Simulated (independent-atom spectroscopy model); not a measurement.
X-ray reflectivity of CeO₂ / NbN / Si

Simulated: specular X-ray reflectivity by Parratt recursion with Névot-Croce roughness and Henke factors; no beam divergence or background; θ is the grazing angle of incidence, not 2θ. Photon energy 8047.8 eV; layers from the top.

```csv
layer,density (g/cm³),thickness (nm),roughness of its top (nm)
CeO₂,6.25,11.1,0.46
NbN,7.92,51.4,0.41
Si,2.33,substrate,0.75
```

(θ (°), log₁₀ R): (0.070, -0.03), (0.090, -0.03), (0.110, -0.04), (0.130, -0.05), (0.150, -0.06), (0.170, -0.07), (0.190, -0.08), (0.210, -0.10), (0.230, -0.11), (0.250, -0.13), (0.270, -0.15), (0.290, -0.19), (0.310, -0.23), (0.330, -0.31), (0.350, -0.44), (0.370, -0.81), (0.390, -2.40), (0.410, -1.34), (0.430, -1.44), (0.450, -1.10), (0.470, -1.49), (0.490, -1.20), (0.510, -1.58), (0.530, -1.55), (0.550, -1.56), (0.570, -2.25), (0.590, -1.85), (0.610, -2.17), (0.630, -2.87), (0.650, -2.24), (0.670, -2.97), (0.690, -2.67), (0.710, -2.33), (0.730, -3.03), (0.750, -2.51), (0.770, -2.27), (0.790, -2.74), (0.810, -2.62), (0.830, -2.32), (0.850, -2.64)

The reflectivity stays below one half from 0.33° on. Away from its ends the grid shows 9 minima deeper than 0.02 in log₁₀ R, and log₁₀ R is -2.6 at 0.85°. Above the critical angle this step would barely resolve the fastest fringes.
